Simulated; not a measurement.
Mg$_{2}$TiO$_{4}$ (hypothetical normal spinel, Fd-3m, Ti on the tetrahedral sites) at seven volumes, plane-wave PAW r²SCAN, atoms relaxed in a fixed cubic cell at each. One row is withheld.

```json
[
 {"V (Å³/atom)": "9.571", "P (GPa)": "19.17", "gap on the k-mesh (eV)": "5.22"},
 {"V (Å³/atom)": "9.887", "P (GPa)": "?", "gap on the k-mesh (eV)": "?"},
 {"V (Å³/atom)": "10.202", "P (GPa)": "5.40", "gap on the k-mesh (eV)": "5.07"},
 {"V (Å³/atom)": "10.518", "P (GPa)": "-0.01", "gap on the k-mesh (eV)": "5.00"},
 {"V (Å³/atom)": "10.833", "P (GPa)": "-4.64", "gap on the k-mesh (eV)": "4.91"},
 {"V (Å³/atom)": "11.149", "P (GPa)": "-8.59", "gap on the k-mesh (eV)": "4.82"},
 {"V (Å³/atom)": "11.464", "P (GPa)": "-11.96", "gap on the k-mesh (eV)": "4.72"}
]
```

**Question.** Fit the shown pressures and predict the withheld one.

**Answer.** Third-order Birch–Murnaghan: P = (3/2)B₀(x^(7/2) − x^(5/2))[1 + (3/4)(B′ − 4)(x − 1)] with x = (V₀/V)^(2/3). Least squares on the six rows gives V₀ = 10.517 Å³/atom, B₀ = 166.5 GPa, B′ = 4.24. At V = 9.887, x = 1.0420 and P = 11.73 GPa. The run itself gave 11.75 GPa.

**Question.** Do the same for the gap.

**Answer.** A parabola in y = ln(V/V₀) gives E_g = 5.00 + (-2.8)y + (-5)y² eV; at y = -0.0618 that is 5.15 eV. The run gave 5.14 eV.

The cell is a constructed one: a structure type filled with these elements; neither database checked (COD, Materials Project) lists it. Real Mg$_{2}$TiO$_{4}$ is an inverse spinel, with Ti on octahedral sites shared with Mg, so these values are not those of the known phase. The cell was relaxed with r²SCAN under the symmetry of its start; its stability against distortions is not shown here. The run is not spin-polarised.

Potentials: the earlier of the program's two PAW sets. The files were generated under PBE; for other functionals the program regenerates the frozen cores, and for LDA and PBEsol the local potential too.
